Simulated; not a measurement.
## Al2Ga3N5 and its competing phases

Level of theory: DFT PBE, scalar-relativistic, plane waves, PAW. Settings: cutoff 420 eV, Γ-centred meshes spaced at most about 0.3 Å⁻¹ (2π included), Gaussian smearing. No spin polarisation.

Formation energies are uncorrected and refer to the elements' standard structures at the same level (N₂ as a molecule).

All energies are static (0 K, no zero-point motion).

The competitors are the elements and 8 reference phases of this chemical system (from databases or known types: Al2GaN3, Al3Ga, Al3GaN4, AlGa3, AlGa3N4, AlGaN2, AlN, GaN), relaxed at the same level; other known phases may be missing.

The candidate was reached from: Al and Ga ordered on rock salt sites.

```cif
data_structure
_symmetry_space_group_name_H-M 'P 1'
_symmetry_Int_Tables_number 1
_cell_length_a 10.7058
_cell_length_b 10.7058
_cell_length_c 10.7058
_cell_angle_alpha 164.085
_cell_angle_beta 164.085
_cell_angle_gamma 22.581
_cell_volume 92.25
loop_
_atom_site_label
_atom_site_type_symbol
_atom_site_fract_x
_atom_site_fract_y
_atom_site_fract_z
_atom_site_occupancy
Al1 Al 0.40120 0.40120 0.00000 1
Al2 Al 0.59880 0.59880 0.00000 1
Ga1 Ga 0.80083 0.80083 0.00000 1
Ga2 Ga 0.00000 0.00000 0.00000 1
Ga3 Ga 0.19917 0.19917 0.00000 1
N1 N 0.90079 0.90079 0.00000 1
N2 N 0.50000 0.50000 0.00000 1
N3 N 0.09921 0.09921 0.00000 1
N4 N 0.69761 0.69761 0.00000 1
N5 N 0.30240 0.30240 0.00000 1
```

Q: Into what would it decompose?

A: Its formation energy is -0.426 eV/atom. The lowest competing mixture at this composition is this:

```tsv
phase	space group	source	share of atoms	ΔE_f (eV/atom)
AlN	P6_3mc (No. 186)	COD	0.4000	-1.368
GaN	P6_3mc (No. 186)	Materials Project	0.6000	-0.443
```

The mixture lies at -0.813 eV/atom, and the candidate lies 0.39 eV/atom above it. The candidate matches no cell in the subsets of the Crystallography Open Database and the Materials Project at hand. The margin is far too high for a likely synthesis.
